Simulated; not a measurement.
In plane-wave PAW r²SCAN, BaTiO3 in the trigonal phase (R3m; Ba on 3a, Ti on 3a, O on 9b) relaxes to a = 5.681 Å, c = 6.994 Å. Ba has 12 nearest neighbours from 2.78 Å (cuboctahedral). Against the elements it lies at -3.38 eV/atom, with no fitted shifts.

The Kohn–Sham gap is 2.87 eV (indirect). The screened hybrid HSE06 puts the gap at 3.96 eV. Gap from r²SCAN with spin–orbit coupling: 2.86 eV. Electrons at the band edge weigh 0.92, 1.4, 5.1 mₑ (principal values). The hole mass is 1.3, 1.3, 2.3 mₑ (principal values).

The bulk modulus is 116 GPa. The relaxed-ion elastic constants in GPa are C11 = 260, C12 = 72.6, C13 = 33.1, C14 = -45.6, C33 = 241, C44 = 40.5. The elastic constants imply a Debye temperature near 424 K. Perturbation theory gives ε∞ = 5.42 (xx = yy), 4.92 (zz). Letting the ions move raises it to ε0 = 46.8 (xx = yy), 24.0 (zz). Born charges are Ba +2.77, Ti +5.96, O -2.91 e. Without the LO–TO term the highest mode at Γ lies at 540 cm^-1. Bader charges are Ba +1.58, Ti +2.29, O -1.29 e.

This is a known low-temperature phase of the composition, computed here at zero pressure and temperature. Symmetry was held in the r²SCAN relaxation; whether a distortion lowers the energy is not shown. The run is not spin-polarised. The references are the lowest solids computed at this level, not always the standard phases (solids in place of the gases). Scalar-relativistic: spin–orbit coupling is off unless named, which matters more the heavier the elements.

Potentials: the earlier of the program's two PAW sets. The files were generated under PBE; for other functionals the program regenerates the frozen cores, and for LDA and PBEsol the local potential too.
